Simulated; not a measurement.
AlBW (Cmcm), relaxed with PBEsol (plane waves, PAW): a = 3.192 Å, b = 13.916 Å, c = 3.102 Å, α = β = γ = 90.00°.

| Item | Value |
|---|---|
| ΔH_f (eV/atom) | -0.34 |
| B₀ by P(V) fit (GPa) | 235 |

The same phase is relaxed and computed with r²SCAN in the same code. What are the cell and these values now?

a = 3.200 Å, b = 13.919 Å, c = 3.107 Å, α = 90.00°, β = 90.00°, γ = 90.00°.

ΔH_f (eV/atom): -0.33
B₀ by P(V) fit (GPa): 242

Standing as an ambient phase not checked: AlBW, Cmcm (W on 4c, Al on 4c, B on 4c). All cells were relaxed under the symmetry of their starts (and spin orders); stability against distortions was not tested throughout. Rows with no word on spin ran without spin polarisation. Spin–orbit coupling is left out wherever it is not named.

Potentials: the later of the program's two PAW sets.

The program is a plane-wave DFT code.

Formation energies count from the lowest solids of the elements computed at the same level, not from gases.
